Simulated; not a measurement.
# LiBH4 and its competing phases

Theory: DFT PBE, scalar-relativistic, plane waves, PAW. Settings: cutoff 420 eV, Γ-centred meshes spaced at most about 0.3 Å⁻¹ (2π included), Gaussian smearing. No spin polarisation.

The zero of energy is the elements' standard structures at the same level (H₂ as a molecule); no fitted shifts are applied.

These are static total energies at zero pressure. With hydrogen, zero-point motion can shift formation energies by some tens of meV/atom.

The competitors are the elements and 6 reference phases of this chemical system (from databases or known types: B5H9, BH3, LiB, LiB3, LiBH4, LiH), relaxed at the same level; some compounds that the Crystallography Open Database lists (B3H4, B3H5, LiB5H5, LiB6H6) aren't among them, so the margin is a lower bound.

The candidate was reached from: 4-connected net, bridging atoms on its edges.

```cif
data_structure
_symmetry_space_group_name_H-M 'P4_2/mnm'
_symmetry_Int_Tables_number 136
_cell_length_a 8.1409
_cell_length_b 8.1409
_cell_length_c 4.9469
_cell_angle_alpha 90.000
_cell_angle_beta 90.000
_cell_angle_gamma 90.000
_cell_volume 327.85
loop_
_atom_site_label
_atom_site_type_symbol
_atom_site_symmetry_multiplicity
_atom_site_Wyckoff_symbol
_atom_site_fract_x
_atom_site_fract_y
_atom_site_fract_z
_atom_site_occupancy
Li1 Li 4 f 0.65640 0.65640 0.00000 1
B1 B 4 g 0.80470 0.80470 0.50000 1
H1 H 8 j 0.74339 0.74339 0.70042 1
H2 H 8 i 0.72843 0.45070 0.00000 1
```

**Question.** Where does it stand against these competitors?

**Answer.** Not the lowest form: another structure of the same formula lies lower. Its formation energy is -0.252 eV/atom. The lowest competing phase at this composition is this:

```json
{"phase": "LiBH4", "space group": "Pnma (No. 62)", "source": "Materials Project", "share of atoms": "1.0000", "ΔE_f (eV/atom)": "-0.338"}
```

The candidate lies 86 meV/atom above this phase. Its margin to the true hull is at least that. The candidate matches no cell in the subsets of the Crystallography Open Database and the Materials Project at hand. It is metastable at best. Whether it is a true minimum wasn't tested by phonons.
